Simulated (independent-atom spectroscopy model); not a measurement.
Model calculation of the refractive index n = 1 − δ + i β from Henke atomic scattering factors, independent atoms; the tables cover 30 eV to 30 keV.

The intended calculation: SrZnCl₄, density 3.21 g/cm³, photon energy 8047.8 eV.

Question: This was typed. What does the program do?

```yaml
formula: Sr4ZnCl
density: 3.21   # g/cm3
photon_energy: 8047.8   # eV
```

Answer: It runs and returns δ = 8.953e-06, β = 4.005e-07. The atom counts were typed in reverse order, Sr₄ZnCl for SrZnCl₄. The sound input gives δ = 9.460e-06 and β = 3.728e-07.
